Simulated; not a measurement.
GeO2 (rutile, P4_2/mnm) at seven volumes, DFT-LDA with PAW potentials, shape and atoms relaxed at each. One row is withheld.

```csv
V (Å³/atom),P (GPa),gap on the k-mesh (eV)
8.332,29.73,3.25
8.607,17.97,2.76
8.881,8.12,2.31
9.156,0.00,1.91
9.431,-6.65,1.56
9.706,-11.96,1.27
9.980,?,?
```

Q: Fit the shown pressures and predict the withheld one.

A: P = (3/2)B₀(x^(7/2) − x^(5/2))[1 + (3/4)(B′ − 4)(x − 1)] with x = (V₀/V)^(2/3). Least squares on the six rows gives V₀ = 9.158 Å³/atom, B₀ = 243 GPa, B′ = 5.52. At V = 9.980, x = 0.9443 and P = -16.47 GPa. The run itself gave -16.04 GPa.

Q: Do the same for the gap.

A: A parabola in y = ln(V/V₀) gives E_g = 1.91 + (-12.3)y + (20)y² eV; at y = 0.0860 that is 1.00 eV. The run gave 1.04 eV.

The cell was relaxed with LDA under the symmetry of its start; phonons on a q-mesh, run at the zero-pressure volume only, show no instability there. All seven volumes keep the tetragonal rutile symmetry, so a distortion to the CaCl2 type under strong compression is not allowed for. Spin–orbit coupling is left out wherever it is not named.

Potentials: the later of the program's two PAW sets.
